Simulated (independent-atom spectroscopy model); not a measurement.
## Ion backscattering of Te₂Os

Material: Te₂Os, density 11.451 g/cm³ (from a cell in the Crystallography Open Database). Simulated ion backscattering from a thin film (Rutherford cross sections with L'Ecuyer screening, mean atomic weights, no energy loss or resonances); ideal resolution, and atoms about as light as the ion give no peak.

Conditions: 0.2 MeV ¹H ions, scattering angle 170°.

```csv
energy (keV),assignment,relative intensity,kinematic factor,cross section (b/sr)
193.8,Te,96.8,0.9691,84.7
195.8,Os,100.0,0.9792,175
```

Question: How do the shares of the listed intensity compare with the atomic fractions?

Answer: Os: 50.8 % of the intensity, 33.3 % of the atoms; Te: 49.2 % of the intensity, 66.7 % of the atoms. The Rutherford cross section grows roughly as Z².
